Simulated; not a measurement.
TiAs (CsCl type), relaxed with PBE (plane waves, PAW): a = 3.1955 Å, b = 3.1955 Å, c = 3.1955 Å, α = 90.00°, β = 90.00°, γ = 90.00°.

| Property | Value |
|---|---|
| ΔH_f (eV/atom) | -0.57 |
| B₀ by P(V) fit (GPa) | 121 |

**Question.** The same phase is relaxed and computed with PBEsol in the same code. What are the cell and these values now?

**Answer.** a = b = c = 3.152 Å, α = β = γ = 90.00°.

- ΔH_f (eV/atom): -0.65
- B₀ by P(V) fit (GPa): 133

Constructed cells (a structure type filled with these elements, in neither database checked): TiAs, CsCl type. Unstable at this level: TiAs, CsCl type with PBEsol. All cells were relaxed under the symmetry of their starts (and spin orders); stability against distortions was not tested throughout. Named crystals with no word on spin ran without spin polarisation. Scalar-relativistic: spin–orbit coupling is off unless named, which matters more the heavier the elements.

Potentials: the earlier of the program's two PAW sets. The files were generated under PBE; for other functionals the program regenerates the frozen cores, and for LDA and PBEsol the local potential too.

The program is a plane-wave DFT code.

Formation energies count from the lowest solids of the elements computed at the same level, not from gases.
